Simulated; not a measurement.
The relaxed structure here is a generated cell of AlRh: the first start was made by placing the elements on the sites of a structure type, and the end was not matched to a known phase here, so it may be hypothetical.

A relaxed structure of AlRh. These are PBE (plane waves to 420 eV, PAW, scalar-relativistic) values and carry that method's errors.

```xyz
8
Lattice="4.1417 0.0000 0.0000 -2.0708 3.5868 0.0000 0.0000 0.0000 9.2448" Properties=species:S:1:pos:R:3 pbc="T T T"
Al     0.0000     0.0000     9.0273
Al     0.0000     0.0000     4.4049
Al     0.0000     2.3912     1.6569
Al     2.0708     1.1956     6.2792
Rh     0.0000     0.0000     2.1065
Rh     0.0000     0.0000     6.7289
Rh     0.0000     2.3912     4.5375
Rh     2.0708     1.1956     9.1599
```

### Question
Determine the symmetry and give the standard cell with its independent sites.

### Answer
Space group P6₃mc (No. 186); a = b = 4.142 Å, c = 9.245 Å, α = β = 90.00°, γ = 120.00°

```
atom  site  symmetry       x       y       z
----  ----  --------  ------  ------  ------
Al      2a       3m.  0.0000  0.0000  0.4765
Al      2b       3m.  0.3333  0.6667  0.1792
Rh      2a       3m.  0.0000  0.0000  0.2279
Rh      2b       3m.  0.3333  0.6667  0.4908
```

### Question
Give the shortest distances between elements (the closest pairs, up to four, under 3.6 Å).

### Answer
Al–Rh 2.30 Å; Al–Al 3.04 Å; Rh–Rh 3.24 Å.

| Quantity | Value |
|---|---|
| Volume per atom | 17.17 Å³ |
| Density | 6.28 g/cm³ |
| Band gap | zero (metallic) |
| Density of states at the Fermi level | about 0.30 states/eV/atom (0.05 eV Fermi–Dirac broadening, 13×13×5 k-mesh) |

No spin polarisation in the result.

The run could not lose the symmetry of its start, so the end can be a saddle point.
